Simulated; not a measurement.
ZrAl$_{3}$:
```cif
data_Al3Zr
_chemical_formula_sum 'Zr1 Al3'
_space_group_name_H-M_alt 'P 1'
_space_group_IT_number 1
_cell_length_a 4.03814
_cell_length_b 4.03814
_cell_length_c 4.03814
_cell_angle_alpha 90.000
_cell_angle_beta 90.000
_cell_angle_gamma 90.000
loop_
_space_group_symop_operation_xyz
  'x, y, z'
loop_
_atom_site_label
_atom_site_type_symbol
_atom_site_fract_x
_atom_site_fract_y
_atom_site_fract_z
_atom_site_occupancy
Zr1 Zr 0.00000 0.00000 0.00000 1
Al1 Al 0.00000 0.50000 0.50000 1
Al2 Al 0.50000 0.00000 0.50000 1
Al3 Al 0.50000 0.50000 0.00000 1
```

Relaxed with LDA.

### Question
Decompose the optical modes at the zone centre into irreducible representations, and say which are infrared and Raman allowed.

### Answer
Point group m-3m: Γ_opt = 2T1u + T2u. Infrared: T1u. Raman: none.

### Question
Assign frequencies (DFPT, DFT-LDA with PAW potentials).

### Answer
T1u 218, T2u 283, T1u 332 cm⁻¹.

Space group Pm-3m (Cu3Au type). The workflow started from a Materials Project entry (that database holds measured and hypothetical structures alike); the Crystallography Open Database copy checked does not list it. COD files the formula under space group No. 139, so this cell is another polymorph or a model. With Zr and Al taken as one species the cell has the higher symmetry Fm-3m, so it may be an ordered model of a mixed-site phase. Its standing as an ambient phase is unchecked. Symmetry was held in the LDA relaxation; of distortions, only those at the zone centre were tested. The run is not spin-polarised. As this level gives no gap, phonon frequencies hold no LO–TO term and depend on the k-mesh and smearing (Fermi–Dirac, 0.1 eV here).

Potentials: the later of the program's two PAW sets.
